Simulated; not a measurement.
GeS:
```
CELL_PARAMETERS angstrom
      8.33496     0.00000     0.00000
      0.00000     3.58876     0.00000
      0.00000     0.00000     5.85307
ATOMIC_POSITIONS crystal
  Ge 0.51646 0.25000 0.75516
  Ge 0.01646 0.25000 0.74484
  Ge 0.48354 0.75000 0.24484
  Ge 0.98354 0.75000 0.25516
  S  0.83109 0.25000 0.08116
  S  0.33109 0.25000 0.41884
  S  0.16891 0.75000 0.91884
  S  0.66891 0.75000 0.58116
```

Relaxed with r²SCAN. Independent-particle spectrum: no excitons, no local fields, no scissors shift; 0.1 eV broadening; ε₁ of the summed bands alone.

Q: Tabulate the dielectric function from the unnamed program at the r²SCAN level (PAW).

A: 

```csv
E (eV),ε₁ xx,ε₂ xx,ε₁ yy,ε₂ yy,ε₁ zz,ε₂ zz
0.0,9.80,0.00,10.44,0.00,12.16,0.00
0.3,9.85,0.00,10.49,0.00,12.26,0.00
0.6,10.01,0.00,10.66,0.00,12.60,0.00
0.9,10.29,0.00,10.96,0.00,13.26,0.00
1.2,10.77,0.00,11.45,0.00,14.55,0.00
1.5,11.59,0.18,12.27,0.03,17.51,1.62
1.8,12.66,0.59,13.57,0.30,17.72,5.18
2.1,14.16,1.56,16.12,1.09,19.87,7.12
2.4,15.11,4.89,16.83,8.00,14.91,17.42
2.7,13.95,5.58,12.23,6.35,8.35,12.39
3.0,13.36,7.72,13.38,6.48,8.23,13.43
3.3,12.47,8.76,13.62,8.13,3.61,11.24
3.6,13.29,9.48,16.37,9.99,6.20,7.76
3.9,14.35,14.82,13.47,14.92,9.43,9.52
4.2,6.84,16.44,8.22,18.56,6.18,14.31
4.5,6.31,13.70,5.60,13.96,4.87,11.73
4.8,2.51,17.89,5.54,15.06,4.20,15.24
5.1,-2.01,12.49,2.80,16.81,-2.30,13.51
5.4,-1.25,12.04,0.59,16.07,-2.27,9.57
5.7,-2.29,9.87,-2.27,16.17,-0.82,8.51
6.0,-2.32,8.17,-5.50,12.39,-1.37,9.04
6.3,-1.80,7.86,-5.36,9.41,-2.82,8.37
6.6,-1.88,7.11,-4.88,8.04,-3.04,7.08
6.9,-2.00,6.99,-4.84,6.82,-3.24,6.01
7.2,-2.75,6.34,-4.42,5.52,-3.26,5.05
7.5,-2.57,5.11,-3.81,4.96,-3.23,3.53
7.8,-2.36,4.94,-3.67,4.36,-1.52,2.80
8.1,-2.52,4.71,-3.13,4.11,-0.41,3.23
8.4,-2.83,3.56,-3.53,3.83,-0.35,4.46
8.7,-1.87,3.02,-3.36,3.10,-1.34,5.10
9.0,-1.23,2.89,-2.94,2.28,-2.53,4.04
9.3,-1.40,3.52,-2.09,2.33,-2.22,2.91
9.6,-1.66,3.11,-2.29,2.33,-1.72,2.49
9.9,-1.30,2.82,-2.02,1.93,-1.08,2.56
10.2,-1.38,3.02,-1.76,1.98,-1.42,2.91
10.5,-1.45,2.83,-1.57,1.82,-1.38,2.64
10.8,-1.59,2.75,-1.63,1.93,-1.42,2.75
11.1,-1.71,2.75,-1.62,1.80,-1.78,2.45
11.4,-2.05,2.46,-1.65,1.64,-1.80,2.15
11.7,-2.12,1.95,-1.49,1.46,-1.73,1.92
12.0,-1.99,1.42,-1.44,1.33,-1.79,1.62
```

Q: From ε at 1.7 eV (xx: 12.23 + 0.39i), find n, k, the normal reflectivity and the absorption coefficient.

A: n = 3.50, k = 0.056, R = 31 %, α = 2kE/ħc = 9600 cm⁻¹.

With all bands, ε∞ without local fields is 9.85 (xx), 10.5 (yy), 12.2 (zz).

Space group Pnma. The r²SCAN relaxation kept the symmetry of its start. The volume moved by 57 % from the start of the relaxation. Spin–orbit coupling is left out wherever it is not named.

Potentials: the later of the program's two PAW sets.
